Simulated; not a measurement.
System: BiH (honeycomb prototype, strained and with displaced atoms), 2 atoms in the cell.

Computed with PBE with spin–orbit coupling, plane waves, PAW datasets (generated soft set 1) in a development build.

Cutoff 420 eV; k-mesh 3×3×2 shifted by (0, 0, 0.5) steps; Fermi–Dirac smearing of 0.15 eV.

```yaml
crystal:
  lattice:
    - [3.53105, -0.04186, 0.29894]
    - [-1.80178, 3.44137, 0.02565]
    - [0.40692, 0.27525, 5.16040]
  atoms:
    - { symbol: H, position: [0.20838, 0.95342, 0.75086] }
    - { symbol: Bi, position: [0.51242, 0.59438, 0.77268] }
```
Lattice in Å, positions in fractions of it.

Task: Would the cell expand or shrink if it were free to relax?

Result: The pressure is -0.54 GPa, so at these settings the cell is stretched and would shrink on average; the stress has mixed signs (xx, yy, zz: -1.39, 0.41, -0.63 GPa).

Task: Which atom feels the largest force? Give all forces.

Result: H1 and Bi2, 0.226 eV/Å each.

| atom | Fx (eV/Å) | Fy (eV/Å) | Fz (eV/Å) |
| --- | --- | --- | --- |
| H1 | -0.055 | -0.200 | -0.090 |
| Bi2 | 0.055 | 0.200 | 0.090 |

The stress includes the program's correction for the finite plane-wave basis.

The k-mesh is coarse, so these values belong to this mesh and can lie far from the converged ones. The elements were drawn onto a prototype; most such cells aren't known phases.
